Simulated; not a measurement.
Input:

CaBr2:
```yaml
crystal:
  lattice:
    - [6.58695, 0.00000, 0.00000]
    - [0.00000, 6.93334, 0.00000]
    - [0.00000, 0.00000, 4.33710]
  atoms:
    - { symbol: Ca, position: [0.00000, 0.00000, 0.00000] }
    - { symbol: Ca, position: [0.50000, 0.50000, 0.50000] }
    - { symbol: Br, position: [0.26397, 0.33749, 0.00000] }
    - { symbol: Br, position: [0.73603, 0.66251, 0.00000] }
    - { symbol: Br, position: [0.76397, 0.16251, 0.50000] }
    - { symbol: Br, position: [0.23603, 0.83749, 0.50000] }
```

This is the r²SCAN-relaxed structure. Cartesian axes are those of the cell as given.

### Question
All from plane-wave PAW r²SCAN, unless another level is named. Estimate the band gap.

### Answer
5.18 eV (smallest direct gap 5.18 eV).

### Question
Predict the electron effective mass.

### Answer
0.52, 1.0, 1.1 mₑ (principal values).

### Question
What about the formation energy from the elements (no fitted shifts)?

### Answer
-2.31 eV/atom.

### Question
Next, the valence-band maximum?

### Answer
on the Γ–X line, 52 % of the way from Γ (k = 0.260, 0.000, 0.000 in fractions of the reciprocal vectors).

Space group Pnnm. The first step of the workflow began from a Materials Project structure, measured or hypothetical; the Crystallography Open Database files this formula in space group No. 58, but the cells were not matched. Its standing as an ambient phase is unchecked. The cell was relaxed with r²SCAN under the symmetry of its start; whether a distortion lowers the energy is not shown. The references are the lowest solids computed at this level, not always the standard phases. Spin–orbit coupling is left out wherever it is not named.

Potentials: the later of the program's two PAW sets.
